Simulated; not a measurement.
ZnO (NiAs type, space group No. 194) at seven volumes, plane-wave PAW PBEsol, shape and atoms relaxed at each. One row is withheld.

| V (Å³/atom) | P (GPa) | gap on the k-mesh (eV) |
|---|---|---|
| 8.942 | 21.09 | 1.15 |
| 9.237 | 12.88 | 0.98 |
| 9.532 | 5.91 | 0.83 |
| 9.827 | 0.00 | 0.68 |
| 10.121 | -5.01 | 0.54 |
| 10.416 | -9.25 | 0.42 |
| 10.711 | ? | ? |

Q: Fit the shown pressures and predict the withheld one.

A: Third-order Birch–Murnaghan: P = (3/2)B₀(x^(7/2) − x^(5/2))[1 + (3/4)(B′ − 4)(x − 1)] with x = (V₀/V)^(2/3). Least squares on the six rows gives V₀ = 9.827 Å³/atom, B₀ = 181.0 GPa, B′ = 4.45. At V = 10.711, x = 0.9442 and P = -12.88 GPa. The run itself gave -12.85 GPa.

Q: Do the same for the gap.

A: A parabola in y = ln(V/V₀) gives E_g = 0.68 + (-4.7)y + (3)y² eV; at y = 0.0861 that is 0.30 eV. The run gave 0.30 eV.

Space group P6_3/mmc (NiAs type). The start of the workflow was typed in or built on a structure type; the Crystallography Open Database copy checked does not list it. It is not the phase usual at ambient conditions (space group No. 186). The cell was relaxed with PBEsol under the symmetry of its start; whether a distortion lowers the energy is not shown.

Potentials: the earlier of the program's two PAW sets. The files were generated under PBE; for other functionals the program regenerates the frozen cores, and for LDA and PBEsol the local potential too.
